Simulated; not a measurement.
# MoS2 with hydrogen replacing S: which input changes reach the field gradients?

Cell: a supercell of MoS2 (space group P6_3/mmc) built from a structure deposited in the COD, with all atoms left at the host's positions.

```cif
data_Mo8HS15
_symmetry_space_group_name_H-M 'P3m1'
_symmetry_Int_Tables_number 156
_cell_length_a 6.3380
_cell_length_b 6.3380
_cell_length_c 12.3240
_cell_angle_alpha 90.000
_cell_angle_beta 90.000
_cell_angle_gamma 120.000
loop_
_atom_site_label
_atom_site_type_symbol
_atom_site_symmetry_multiplicity
_atom_site_Wyckoff_symbol
_atom_site_fract_x
_atom_site_fract_y
_atom_site_fract_z
Mo1 Mo 1 a 0.0000 0.0000 0.2500
Mo2 Mo 3 d 0.0000 0.5000 0.2500
Mo5 Mo 3 d 0.1667 0.8333 0.7500
Mo8 Mo 1 c 0.6667 0.3333 0.7500
H H 1 a 0.0000 0.0000 0.6230
S10 S 3 d 0.0000 0.5000 0.6230
S13 S 3 d 0.1667 0.8333 0.1230
S16 S 1 c 0.6667 0.3333 0.1230
S17 S 1 a 0.0000 0.0000 0.8770
S18 S 3 d 0.0000 0.5000 0.8770
S21 S 3 d 0.1667 0.8333 0.3770
S24 S 1 c 0.6667 0.3333 0.3770
```

One atom of each set is listed.

Reference run. The numbers come from a DFT calculation (PBE, plane waves and PAW, scalar-relativistic, 420 eV cutoff, Γ-centred 4×4×2 k-points, Fermi–Dirac smearing 0.01 eV, cell charge +1).

It gives V_zz (10²¹ V/m²) Mo5 -11.32 (η 0.69), S18 -6.60 (η 0.53), among others. Each of these runs changes the input as listed (caps on SCF iterations aside):

A. kpoints.mp_grid.grid: [4, 4, 2] → [1, 1, 1]
B. scf.initial_density.chi_scale: not typed → 0.3

Q: Which of these changes matter for the gradients?

A: 

```
run   Mo5 V_zz (η)   S18 V_zz (η)  largest change of a gradient tensor, all atoms                                                                                            note
  A   14.16 (0.76)  -13.61 (0.64)                                            8.26  converged; mesh coarser than the reference's; on Mo5 the largest value lies along another axis
  B  -11.32 (0.69)   -6.60 (0.53)                                            0.00                                                                                       converged
```

Run A moves them most, on S10 (V_zz from -4.02 to -12.27). Run A holds the Γ point alone as its k-mesh, so its numbers aren't properties of the crystal.

On the reference run: The run isn't spin-polarised, and a state with spin may lie lower. The defect repeats with the cell of 24 atoms, so it feels its images: sites between two images don't show the values beside a lone defect, and zeros or small values of η there can come from the images' arrangement. Mo and S carry a gradient in the pure host already, so the values there aren't the defect's effect alone. A uniform background compensates the cell's charge. The defect cell has no gap above 0.1 eV on its mesh, so the values can hang on the smearing and the k-mesh. Without spin–orbit coupling (the program notes it for Mo) the gradients can shift by some per cent, and by up to a factor of two, as the program warns. The neighbours have not yet relaxed around the defect (largest force 1.7 eV/Å), so a real crystal will differ.

Run times: 3 timed runs behind this (inputs of 24 atoms) took 14 to 83 s of wall time each, on one thread of Arm Neoverse V1. Launch command: `dft run input.yaml --threads 1 --pin off --max-ram 3072MiB --backend cpu --events-out ev --progress --plain --runs-dir out`. The machines were shared with other jobs. The program was a development build.
